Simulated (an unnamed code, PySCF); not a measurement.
### Question
A design asks for highest occupied level -10 to -6.8 eV (CAM-B3LYP/def2-TZVP, PySCF); atomisation energy 660 to 1000 kcal/mol (CCSD(T)/CBS(cc-pV(T+d)Z,cc-pV(Q+d)Z) + [CCSDT(Q) - CCSD(T)]/cc-pV(D+d)Z + core + X2C, the unnamed code); mean static polarisability 37 to 60 bohr³ (CAM-B3LYP/def2-TZVP, PySCF). Which of the computed substances qualify?

### Answer
This is not unique; one that fits is 

```csv
substance,highest occupied level,atomisation energy,mean static polarisability,conditions
C3H5Cl (SMILES C=C(C)Cl),-8.60 eV,844.4 kcal/mol,49.7 bohr³,"gas phase, geometry PBE-D3(BJ)/def2-SVP; electronic, to ground-state atoms. No spin-orbit coupling"
C2H6OS (SMILES CS(C)=O),-8.06 eV,857.5 kcal/mol,48.8 bohr³,"gas phase, geometry PBE0-D3(BJ)/def2-SVP; electronic, to ground-state atoms. No spin-orbit coupling"
```

Stability and synthesis are not judged here.
